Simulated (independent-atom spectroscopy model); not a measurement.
## X-ray reflectivity of LiF / Bi₂Se₃ / TiO₂ / Rh / GaAs

Calculated: specular X-ray reflectivity by Parratt recursion with Névot-Croce roughness and Henke factors; no beam divergence or background; θ is the grazing angle of incidence, not 2θ. Photon energy 8047.8 eV; layers from the top.

```
 layer  density (g/cm³)  thickness (nm)  roughness of its top (nm)
   LiF             2.62            5.27                       0.35
Bi₂Se₃              6.6            38.5                       0.97
  TiO₂              3.6             2.6                       0.14
    Rh            11.74            6.35                       0.23
  GaAs             5.32       substrate                       0.78
```

```tsv
θ (°)	log₁₀ R
0.07	-0.01
0.09	-0.01
0.11	-0.01
0.13	-0.01
0.15	-0.01
0.17	-0.02
0.19	-0.02
0.21	-0.03
0.23	-0.04
0.25	-0.05
0.27	-0.07
0.29	-0.10
0.31	-0.18
0.33	-0.40
0.35	-0.71
0.37	-1.59
0.39	-1.05
0.41	-1.19
0.43	-1.67
0.45	-1.15
0.47	-1.18
0.49	-1.32
0.51	-1.35
0.53	-1.32
0.55	-1.29
0.57	-1.38
0.59	-1.63
0.61	-1.63
0.63	-1.49
0.65	-1.61
0.67	-2.07
0.69	-2.19
0.71	-1.89
0.73	-1.94
0.75	-2.42
0.77	-3.58
0.79	-2.66
0.81	-2.39
0.83	-2.46
0.85	-2.84
0.87	-4.26
0.89	-3.08
0.91	-2.53
0.93	-2.46
0.95	-2.77
0.97	-3.29
0.99	-2.74
1.01	-2.47
1.03	-2.55
1.05	-2.92
1.07	-2.96
1.09	-2.66
1.11	-2.63
1.13	-2.87
1.15	-3.12
1.17	-2.97
1.19	-2.88
1.21	-3.04
1.23	-3.35
1.25	-3.35
```

The reflectivity stays below one half from 0.33° on. Away from its ends the grid shows 10 minima deeper than 0.02 in log₁₀ R, and log₁₀ R is -3.4 at 1.25°.
